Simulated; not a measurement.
An unnamed-code run. Input:

Unnamed-code input:
```yaml
crystal:
  lattice:
    - [6.5486908266, 0.0, 0.0]
    - [0.0, 12.5323360848, 0.0]
    - [0.0, 0.0, 6.7385921854]
  atoms:
    - { symbol: Hf, position: [0.9940174576, 0.9069562477, 0.1698310833] }
    - { symbol: Hf, position: [0.0059825424, 0.0930437523, 0.8301689167] }
    - { symbol: Hf, position: [0.5059825424, 0.0930437523, 0.6698310833] }
    - { symbol: Hf, position: [0.4940174576, 0.9069562477, 0.3301689167] }
    - { symbol: Hf, position: [0.4940174576, 0.5930437523, 0.3301689167] }
    - { symbol: Hf, position: [0.5059825424, 0.4069562477, 0.6698310833] }
    - { symbol: Hf, position: [0.0059825424, 0.4069562477, 0.8301689167] }
    - { symbol: Hf, position: [0.9940174576, 0.5930437523, 0.1698310833] }
    - { symbol: Si, position: [0.0324088581, 0.25, 0.1228260897] }
    - { symbol: Si, position: [0.9675911419, 0.75, 0.8771739103] }
    - { symbol: Si, position: [0.4675911419, 0.75, 0.6228260897] }
    - { symbol: Si, position: [0.5324088581, 0.25, 0.3771739103] }
    - { symbol: Si, position: [0.2992155611, 0.25, 0.8632234727] }
    - { symbol: Si, position: [0.7007844389, 0.75, 0.1367765273] }
    - { symbol: Si, position: [0.2007844389, 0.75, 0.3632234727] }
    - { symbol: Si, position: [0.7992155611, 0.25, 0.6367765273] }
    - { symbol: Si, position: [0.1660442953, 0.456880636, 0.4593547868] }
    - { symbol: Si, position: [0.8339557047, 0.543119364, 0.5406452132] }
    - { symbol: Si, position: [0.3339557047, 0.543119364, 0.9593547868] }
    - { symbol: Si, position: [0.6660442953, 0.456880636, 0.0406452132] }
    - { symbol: Si, position: [0.6660442953, 0.043119364, 0.0406452132] }
    - { symbol: Si, position: [0.3339557047, 0.956880636, 0.9593547868] }
    - { symbol: Si, position: [0.8339557047, 0.956880636, 0.5406452132] }
    - { symbol: Si, position: [0.1660442953, 0.043119364, 0.4593547868] }
    - { symbol: Mo, position: [0.1675541647, 0.25, 0.5140922422] }
    - { symbol: Mo, position: [0.8324458353, 0.75, 0.4859077578] }
    - { symbol: Mo, position: [0.3324458353, 0.75, 0.0140922422] }
    - { symbol: Mo, position: [0.6675541647, 0.25, 0.9859077578] }
    - { symbol: Mo, position: [0.3299743431, 0.3769205513, 0.1644764998] }
    - { symbol: Mo, position: [0.6700256569, 0.6230794487, 0.8355235002] }
    - { symbol: Mo, position: [0.1700256569, 0.6230794487, 0.6644764998] }
    - { symbol: Mo, position: [0.8299743431, 0.3769205513, 0.3355235002] }
    - { symbol: Mo, position: [0.8299743431, 0.1230794487, 0.3355235002] }
    - { symbol: Mo, position: [0.1700256569, 0.8769205513, 0.6644764998] }
    - { symbol: Mo, position: [0.6700256569, 0.8769205513, 0.8355235002] }
    - { symbol: Mo, position: [0.3299743431, 0.1230794487, 0.1644764998] }
kpoints:
  mp_grid: { grid: [6, 4, 6] }
hamiltonian:
  xc: r2scan
  pseudopotentials: { kind: paw }
scf:
  occupations: { method: gaussian, width: 0.05 }
relax:
  f_tol: 0.01
  max_steps: 60
  cell: { stress_tol: 0.015 }
output: { eigenvalues: true }
```

Output (shortened):

```
Relaxation: its limit of steps is 60 (relax.max_steps)
Pseudopotentials: kind: paw
Pseudopotential: Hf, paw, valence charge 26
Pseudopotential: Si, paw, valence charge 4
Pseudopotential: Mo, paw, valence charge 14
Functional definition: r2SCAN
Crystal: 36 atoms, lattice volume = 553.039 Å³
Basis set: ecut = 500 eV, 14023 PW (Γ), exchange–correlation on 192×384×200 points (64 copies of the dense FFT grid, shifted against one another)
Bands: 264, of which v1, the nominal top of the filled ones, is band 220 counted from 1 (219 counted from 0)
Symmetry: 8 space group operations
Space group: Pnma (ITA 62), of the structure as read, at distance tolerance 8.2e-5 Å
k-points: 48 of 144
PAW frozen core: Hf, regenerated for the run's functional
PAW frozen core: Si, regenerated for the run's functional
PAW frozen core: Mo, regenerated for the run's functional
Initial wavefunctions: pseudopotential atomic-orbital guess
Eigensolver: davidson
Functional: x = r2scan, c = r2scan; τ floored in thin density (d = 2e-4 eV/Å³)
all-band conjugate gradients solve this SCF's bands
SCF 1 converged in 10 iterations: F = -195725.368971 eV  dr2 = 4.88e-9
relax step   1: F+E_penalty+E_count = -195725.36897147 eV  Δ(F+E_penalty+E_count) = +0.000e0 eV  max|allowed force component| = 3.045e-2 eV/Å  Δτ_max = 0.0000 Å  P = -0.025 GPa  Ω = 553.039 Å³  (10 SCF iters, dr2 threshold 1.00e-7 eV, accepted)
density extrapolation: transplant  |δρ|_rms = 5.453e-2 e/Å³  SAD shift = 3.311e-2 e/Å³
Crystal: 36 atoms, lattice volume = 553.034 Å³
Basis set: ecut = 500 eV, 14031 PW (Γ), exchange–correlation on 192×384×200 points (64 copies of the dense FFT grid, shifted against one another)
Initial density: handed on by an earlier stage of this run
Initial wavefunctions: those handed on with the density
SCF 2 converged in 9 iterations: F = -195725.368884 eV  dr2 = 9.58e-9
relax step   2: F+E_penalty+E_count = -195725.36888363 eV  Δ(F+E_penalty+E_count) = +8.784e-5 eV  max|allowed force component| = 4.902e-2 eV/Å  Δτ_max = 0.0080 Å  P = -0.003 GPa  Ω = 553.034 Å³  energy of the carried Pulay correction = +1.122e-6 eV  (9 SCF …
density extrapolation: transplant  |δρ|_rms = 5.454e-2 e/Å³  SAD shift = 1.925e-2 e/Å³
Crystal: 36 atoms, lattice volume = 552.981 Å³
SCF 3 converged in 11 iterations: F = -195725.369918 eV  dr2 = 2.11e-11
relax step   3: F+E_penalty+E_count = -195725.36991800 eV  Δ(F+E_penalty+E_count) = -9.465e-4 eV  max|allowed force component| = 3.357e-3 eV/Å  Δτ_max = 0.0033 Å  P = +0.001 GPa  Ω = 552.981 Å³  energy of the carried Pulay correction = +1.247e-5 eV  (11 SCF iters, accepted)
density extrapolation: transplant  |δρ|_rms = 5.454e-2 e/Å³  SAD shift = 1.485e-3 e/Å³
Crystal: 36 atoms, lattice volume = 552.999 Å³
SCF 4 converged in 8 iterations: F = -195725.369933 eV  dr2 = 1.54e-10
relax step   4: F+E_penalty+E_count = -195725.36993349 eV  Δ(F+E_penalty+E_count) = -1.549e-5 eV  max|allowed force component| = 1.386e-3 eV/Å  Δτ_max = 0.0005 Å  P = -0.007 GPa  Ω = 552.999 Å³  energy of the carried Pulay correction = +8.491e-6 eV  (8 SCF …
Crystal: 36 atoms, lattice volume = 552.999 Å³
Initial wavefunctions: pseudopotential atomic-orbital guess (no wavefunctions were taken with the density)
SCF 5 converged in 4 iterations: F = -195725.369927 eV  dr2 = 2.04e-11
relax step   5: F+E_penalty+E_count = -195725.36992718 eV  Δ(F+E_penalty+E_count) = +6.314e-6 eV  max|allowed force component| = 1.387e-3 eV/Å  Δτ_max = 0.0000 Å  P = -0.007 GPa  Ω = 552.999 Å³  stress off target by 1.33e-2 GPa  SCF on the basis re-selected …
SCF converged after 4 iterations
Stability not checked: this state was not tested for a lower state beside it, because too few of the mixer's solves of this state at the end of the SCF gave a …
Free energy (F): -195725.369927 eV
Harris-Foulkes:  -195725.369927 eV  (|F-HF|=0.00e0)
Internal energy: -195725.345865 eV  (E = F + TS)
E sigma→0 (E₀):  -195725.357896 eV
Entropy (-TS):   -0.024062 eV (-0.668 meV/atom)
Fermi energy:    18.231495 eV
--- Per-component energies (eV) ---
  E_band       = -820.394633
  E_kinetic    = 9391.292562
  E_local      = -59122.124310  (includes V_loc(G=0)·N_el)
  E_nonlocal   = -7883.469342
  E_hartree    = 26553.443599
  E_xc         = -5268.689421
  E_vxc        = -6273.844218  (∫ρ·V_xc dr)
  E_paw        = -102533.353220  (= ΣΔE_a)
  E_vpaw       = 9606.328373  (= ΣTr[D̂ρ^β])
  E_aug_tail   = 0.000068  (compensation charges beyond the density's cutoff)
  E_vtau       = 354.535486  (kinetic-family band-sum trace: ∫τ·v_τ [+ j·A + Jᵃ·Aᵃ] dr)
  E_ewald      = -56861.140604
  E_core_change = -1.305197  (= ΣΔE_core)
  E_smearing   = -0.024062  (= −TS)
  E_closure    = 0.000000  (closes the sum)
  Σ components = -195725.369927   (vs F -195725.369927, Δ=0.00e0)
--- Forces (eV/Å), atoms counted from 1 ---
  atom   1  Hf     0.00038105     0.00026566    -0.00120915
  atom   2  Hf    -0.00038105    -0.00026566     0.00120915
  atom   3  Hf    -0.00038105    -0.00026566    -0.00120915
  atom   4  Hf     0.00038105     0.00026566     0.00120915
  atom   5  Hf     0.00038105    -0.00026566     0.00120915
  atom   6  Hf    -0.00038105     0.00026566    -0.00120915
  atom   7  Hf    -0.00038105     0.00026566     0.00120915
  atom   8  Hf     0.00038105    -0.00026566    -0.00120915
  atom   9  Si     0.00079480     0.00000000    -0.00092480
  atom  10  Si    -0.00079480     0.00000000     0.00092480
  atom  11  Si    -0.00079480     0.00000000    -0.00092480
  atom  12  Si     0.00079480     0.00000000     0.00092480
  atom  13  Si    -0.00074022     0.00000000     0.00138215
  atom  14  Si     0.00074022     0.00000000    -0.00138215
  atom  15  Si     0.00074022     0.00000000     0.00138215
  atom  16  Si    -0.00074022     0.00000000    -0.00138215
  atom  17  Si     0.00003086     0.00059548     0.00027101
  atom  18  Si    -0.00003086    -0.00059548    -0.00027101
  atom  19  Si    -0.00003086    -0.00059548     0.00027101
  atom  20  Si     0.00003086     0.00059548    -0.00027101
  atom  21  Si     0.00003086    -0.00059548    -0.00027101
  atom  22  Si    -0.00003086     0.00059548     0.00027101
  atom  23  Si    -0.00003086     0.00059548    -0.00027101
  atom  24  Si     0.00003086    -0.00059548     0.00027101
  atom  25  Mo    -0.00138687     0.00000000     0.00094125
  atom  26  Mo     0.00138687     0.00000000    -0.00094125
  atom  27  Mo     0.00138687     0.00000000     0.00094125
  atom  28  Mo    -0.00138687     0.00000000    -0.00094125
  atom  29  Mo     0.00090889    -0.00016126    -0.00026238
  atom  30  Mo    -0.00090889     0.00016126     0.00026238
  atom  31  Mo    -0.00090889     0.00016126    -0.00026238
  atom  32  Mo     0.00090889    -0.00016126     0.00026238
  atom  33  Mo     0.00090889     0.00016126     0.00026238
  atom  34  Mo    -0.00090889    -0.00016126    -0.00026238
  atom  35  Mo    -0.00090889    -0.00016126     0.00026238
  atom  36  Mo     0.00090889     0.00016126    -0.00026238
  max |Σ_I F_I| component: 1.95e-18 eV/Å
--- Stress (GPa, compression-positive) ---
       -0.002046       0.000000       0.000000
        0.000000      -0.013310       0.000000
        0.000000       0.000000      -0.004691
  P = ⅓ Tr σ = -0.0067 GPa (-0.067 kbar)
  The stress holds the Pulay correction. Without it, at fixed plane waves, as pw.x and ABINIT print it: P = -0.0411 GPa
  The stress includes an estimate of the error left by incomplete SCF convergence (largest component  0.0000 GPa …
--- Band table (eV; the first three rows and the last of 48) ---
  k-point 0: bands = ["-45.7948", "-45.7939", "-45.7874", "-45.7869", "-45.7865", "-45.7863", "-45.7798", "-45.7793", "-44.7164", "-44.7163", "-44.6985", "-44.6984", "-44.6942", "-44.6942", "-44.6876", "-44.6875", "-44.6378", "-44.6378", "-44.6266", …
  k-point 1: bands = ["-45.7946", "-45.7936", "-45.7891", "-45.7883", "-45.7852", "-45.7845", "-45.7801", "-45.7795", "-44.7164", "-44.7163", "-44.6985", "-44.6984", "-44.6942", "-44.6942", "-44.6876", "-44.6875", "-44.6377", "-44.6377", "-44.6266", …
  k-point 2: bands = ["-45.7937", "-45.7928", "-45.7909", "-45.7900", "-45.7835", "-45.7828", "-45.7808", "-45.7802", "-44.7165", "-44.7164", "-44.6984", "-44.6984", "-44.6942", "-44.6942", "-44.6876", "-44.6875", "-44.6376", "-44.6376", "-44.6266", …
  k-point 47: bands = ["-45.7905", "-45.7905", "-45.7905", "-45.7905", "-45.7833", "-45.7833", "-45.7833", "-45.7833", "-44.7081", "-44.7081", "-44.7081", "-44.7081", "-44.6909", "-44.6909", "-44.6909", "-44.6909", "-44.6314", "-44.6314", "-44.6314", …
  band table: 264 of 264 bands, residual norms ≤ 1.0e-3 eV
--- Relaxed structure (4 steps of the walk, 3 accepted, 1 SCFs on fresh bases) ---
  F+E_penalty+E_count = -195725.36992718 eV   max|allowed force component| = 1.387e-3 eV/Å   (the final SCF, on the basis selected at the relaxed cell)
to start a new deck from the relaxed geometry:
  cell:  # Å, volume = 552.9993 Å³
    - [6.548522342907053, 0.0, 0.0]
    - [0.0, 12.531217642959632, 0.0]
    - [0.0, 0.0, 6.738884761525796]
  atoms:
    - { symbol: Hf, position: [0.9939087693978351, 0.9068402154635533, 0.1702704458557177] }
    - { symbol: Hf, position: [0.006091230602164741, 0.09315978453644683, 0.8297295541442822] }
    - { symbol: Hf, position: [0.5060912306021648, 0.09315978453644683, 0.6702704458557176] }
    - { symbol: Hf, position: [0.49390876939783523, 0.9068402154635533, 0.3297295541442821] }
    - { symbol: Hf, position: [0.49390876939783523, 0.5931597845364468, 0.3297295541442821] }
    - { symbol: Hf, position: [0.5060912306021648, 0.40684021546355326, 0.6702704458557176] }
    - { symbol: Hf, position: [0.006091230602164741, 0.40684021546355326, 0.8297295541442822] }
    - { symbol: Hf, position: [0.9939087693978351, 0.5931597845364468, 0.1702704458557177] }
    - { symbol: Si, position: [0.03229417362240931, 0.25000000000000006, 0.12278271418172458] }
    - { symbol: Si, position: [0.9677058263775907, 0.7500000000000001, 0.8772172858182753] }
    - { symbol: Si, position: [0.4677058263775907, 0.7500000000000001, 0.6227827141817245] }
    - { symbol: Si, position: [0.5322941736224094, 0.25000000000000006, 0.37721728581827535] }
    - { symbol: Si, position: [0.299051565140358, 0.25000000000000006, 0.8634728892063712] }
    - { symbol: Si, position: [0.7009484348596419, 0.7500000000000001, 0.13652711079362861] }
    - { symbol: Si, position: [0.200948434859642, 0.7500000000000001, 0.36347288920637133] }
    - { symbol: Si, position: [0.7990515651403581, 0.25000000000000006, 0.6365271107936284] }
    - { symbol: Si, position: [0.1660671481745399, 0.45696285758712984, 0.45946224688622345] }
    - { symbol: Si, position: [0.83393285182546, 0.5430371424128704, 0.5405377531137765] }
    - { symbol: Si, position: [0.33393285182546006, 0.5430371424128704, 0.9594622468862233] }
    - { symbol: Si, position: [0.66606714817454, 0.45696285758712984, 0.04053775311377653] }
    - { symbol: Si, position: [0.66606714817454, 0.04303714241287025, 0.04053775311377653] }
    - { symbol: Si, position: [0.33393285182546006, 0.95696285758713, 0.9594622468862233] }
    - { symbol: Si, position: [0.83393285182546, 0.95696285758713, 0.5405377531137765] }
    - { symbol: Si, position: [0.1660671481745399, 0.04303714241287025, 0.45946224688622345] }
    - { symbol: Mo, position: [0.16728603444014783, 0.25000000000000006, 0.5144690722616706] }
    - { symbol: Mo, position: [0.8327139655598523, 0.7500000000000001, 0.48553092773832934] }
    - { symbol: Mo, position: [0.3327139655598521, 0.7500000000000001, 0.014469072261670648] }
    - { symbol: Mo, position: [0.6672860344401477, 0.25000000000000006, 0.9855309277383291] }
    - { symbol: Mo, position: [0.3299904315313477, 0.3769472695898644, 0.16493103377388368] }
    - { symbol: Mo, position: [0.6700095684686523, 0.6230527304101358, 0.8350689662261161] }
    - { symbol: Mo, position: [0.1700095684686523, 0.6230527304101358, 0.6649310337738836] }
    - { symbol: Mo, position: [0.8299904315313477, 0.3769472695898644, 0.33506896622611626] }
    - { symbol: Mo, position: [0.8299904315313477, 0.1230527304101357, 0.33506896622611626] }
    - { symbol: Mo, position: [0.1700095684686523, 0.8769472695898644, 0.6649310337738836] }
    - { symbol: Mo, position: [0.6700095684686523, 0.8769472695898644, 0.8350689662261161] }
    - { symbol: Mo, position: [0.3299904315313477, 0.1230527304101357, 0.16493103377388368] }
```

Cost: about 2.0 core-hours (a rough figure) on shared cores.

The first step of the workflow began from a Materials Project structure, measured or hypothetical; the Crystallography Open Database copy checked does not list it. Whether it is the stable phase at ambient conditions was not checked. Symmetry was held in the r²SCAN relaxation; its stability against distortions is not shown here. The run is not spin-polarised. Spin–orbit coupling is left out wherever it is not named.

Potentials: the later of the program's two PAW sets.

The unnamed code is a plane-wave DFT program.
